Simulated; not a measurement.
A starting guess for CsC8:

```xyz
9
Lattice="4.9400 0.0000 0.0000 -2.4700 4.2782 0.0000 0.0000 0.0000 5.9297" Properties=species:S:1:pos:R:3 pbc="T T T"
C      0.0000     1.4261     0.0000
C     -1.2350     3.5651     0.0000
C      2.4700     1.4261     0.0000
C      1.2350     3.5651     0.0000
C      1.2350     0.7130     0.0000
C      0.0000     2.8521     0.0000
C      3.7050     0.7130     0.0000
C      2.4700     2.8521     0.0000
Cs     0.0000     0.0000     2.9649
```

Q: What pressure and largest force component does r²SCAN+D4 (plane waves, PAW) find here?

A: 0.9 GPa and 0.10 eV/Å.

Q: Cell and atoms are relaxed under the start's symmetry. What changes?

A: The volume grows by 2.0 % and the energy changes by -1 meV/atom; space group P6/mmm. Structure at the end of this first relaxation, on a coarse k-mesh:
```xyz
9
Lattice="4.9453 0.0000 0.0000 -2.4726 4.2827 0.0000 0.0000 0.0000 6.0345" Properties=species:S:1:pos:R:3 pbc="T T T"
C      0.0000     1.4263     0.0000
C     -1.2374     3.5696     0.0000
C      2.4726     1.4276     0.0000
C      1.2374     3.5696     0.0000
C      1.2352     0.7131     0.0000
C      0.0000     2.8551     0.0000
C      3.7101     0.7131     0.0000
C      2.4726     2.8564     0.0000
Cs     0.0000     0.0000     3.0172
```

A made-up cell: graphite intercalated with Cs, one Cs for four graphite cells, with the Cs layers stacked straight above each other (in real CsC8 they are shifted from layer to layer); the Crystallography Open Database copy checked does not list it. Its standing as an ambient phase is unchecked. The r²SCAN+D4 relaxation kept the symmetry of its start; its stability against distortions is not shown here. Scalar-relativistic: spin–orbit coupling is off unless named, which matters more the heavier the elements.

Potentials: the later of the program's two PAW sets.
